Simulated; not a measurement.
# Na2In2Sn3: a first pass over candidate cells

These are results of DFT PBE, scalar-relativistic, plane waves, PAW, not measurements. The screen uses 420 eV, coarse Γ-centred meshes (up to 0.6 Å⁻¹ on the start cell), Gaussian smearing of 0.2 eV, tolerances of 0.08 eV/Å and 0.8 GPa and 16 steps at most, with the symmetry of each start kept. No spin polarisation. Energies are free energies per atom, good to about 0.1 eV/atom between metallic cells, end volumes are rough, and groups of ends are read at 0.1 Å.

The candidates are structure types from databases with the species swapped and random cells on Wyckoff sites, with guessed sizes.

```tsv
#	made from	sites	V start (Å³/atom)
1	random sites (P6/mmm)	Na 2c; In 2d; Sn 3f	29.1
2	random sites (P4mm)	Na 2c; In 2c; Sn 2c, 1a	27.3
3	random sites (P4/mmm)	Na 2e; In 1b, 1c; Sn 2f, 1d	24.5
4	Bi2Pd3S2 cell (R-3m)	Na 6c; In 3a, 3b; Sn 9d	24.6
5	random sites (P4/mmm)	Na 2f; In 2g; Sn 2e, 1c	30.7
6	random sites (I4/mmm)	Na 4d; In 4c; Sn 2b, 4e	27.9
7	random sites (I-4m2)	Na 4e; In 4f; Sn 2c, 2a, 2b	26.1
8	random sites (P-3m1)	Na 1a, 1b; In 2d; Sn 3e	25.7
9	random sites (P-62m)	Na 2c; In 2e; Sn 3f	30.8
10	random sites (P6mm)	Na 1a, 1a; In 2b; Sn 3c	25.2
11	random sites (P-4m2)	Na 1d, 1a; In 2g; Sn 2g, 1b	28.1
12	random sites (P6/mmm)	Na 2d; In 1b, 1a; Sn 3g	28.7
13	random sites (P6mm)	Na 2b; In 1a, 1a; Sn 3c	28.8
14	random sites (P-6m2)	Na 1f, 1b; In 2h; Sn 2i, 1c	25.3
15	random sites (Pmmm)	Na 2r; In 1a, 1d; Sn 2k, 1g	27.4
16	random sites (C222)	Na 4k; In 4i; Sn 4k, 2d	24.2
17	random sites (P-62m)	Na 1b, 1a; In 2d; Sn 3f	30.3
18	random sites (I4/mmm)	Na 4c; In 4e; Sn 4d, 2b	26.4
19	random sites (I4/mmm)	Na 4d; In 4e; Sn 4e, 2b	28.0
20	Tl2Pd3S2 cell (R-3m)	Na 3a, 3b; In 6c; Sn 9d	22.8
21	random sites (I4/mmm)	Na 4d; In 4e; Sn 4c, 2a	26.1
22	random sites (R3m)	Na 3a, 3a; In 3a, 3a; Sn 9b	28.7
23	random sites (P6/mmm)	Na 2e; In 2c; Sn 3f	30.2
```

Question: What does the screen give?

Answer: The lowest end has space group R3m (No. 160) and 29.6 Å³/atom; only candidate 22 reaches it. The lowest start before relaxing, candidate 11, ends close behind. 7 other ends lie within 0.1 eV/atom of it, so the top isn't resolved yet.

| # | E start (eV/atom) | E end (eV/atom) | end group | V end (Å³/atom) | finished | same end as |
| --- | --- | --- | --- | --- | --- | --- |
| 22 | 3.21 | 0.00 | R3m | 29.6 | yes | - |
| 13 | 1.42 | 0.01 | P6/mmm | 27.9 | stopped early | - |
| 17 | 0.49 | 0.02 | P6/mmm | 28.1 | yes | - |
| 8 | 0.62 | 0.02 | P6/mmm | 28.1 | yes | 17 |
| 4 | 0.75 | 0.03 | R-3m | 30.0 | yes | - |
| 11 | 0.18 | 0.05 | P-4m2 | 28.4 | yes | - |
| 10 | 2.63 | 0.05 | P6mm | 30.6 | yes | - |
| 20 | 1.05 | 0.06 | R-3m | 29.7 | yes | - |
| 21 | 0.39 | 0.07 | I4/mmm | 32.1 | yes | - |
| 14 | 0.37 | 0.12 | P-6m2 | 30.2 | yes | - |
| 2 | 0.74 | 0.13 | P4mm | 32.2 | yes | - |
| 16 | 1.37 | 0.18 | C222 | 35.6 | yes | - |
| 7 | 2.59 | 0.21 | I4/mmm | 34.0 | yes | - |
| 18 | 0.42 | 0.21 | I4/mmm | 33.9 | yes | 7 |
| 19 | 1.78 | 0.23 | I4/mmm | 28.0 | stopped early | - |
| 9 | 2.38 | 0.26 | P-62m | 58.4 | yes | - |
| 5 | 0.85 | 0.27 | P4/mmm | 30.8 | yes | - |
| 6 | 0.47 | 0.32 | I4/mmm | 35.0 | yes | - |
| 3 | 0.93 | 0.44 | P4/mmm | 33.5 | yes | - |
| 15 | 3.89 | 0.52 | Pmmm | 40.1 | stopped early | - |
| 23 | 5.55 | 0.95 | P6/mmm | 68.4 | yes | - |
| 1 | 3.26 | 1.08 | P6/mmm | 67.2 | yes | - |
| 12 | 3.81 | 1.24 | P6/mmm | 67.6 | yes | - |

Energies count from the lowest end; groups are read at 0.1 Å. Cells stopped early, at the step cap or the time limit, are upper bounds. Ends are matched loosely, so a merged end can be a slightly distorted copy, and ends listed apart can be strained forms of one structure.

The runs shown took about 34 CPU minutes on Arm Neoverse V1, a shared host. Some structure types and database cells were kept out of the candidates from the start, so a known form may be missing.
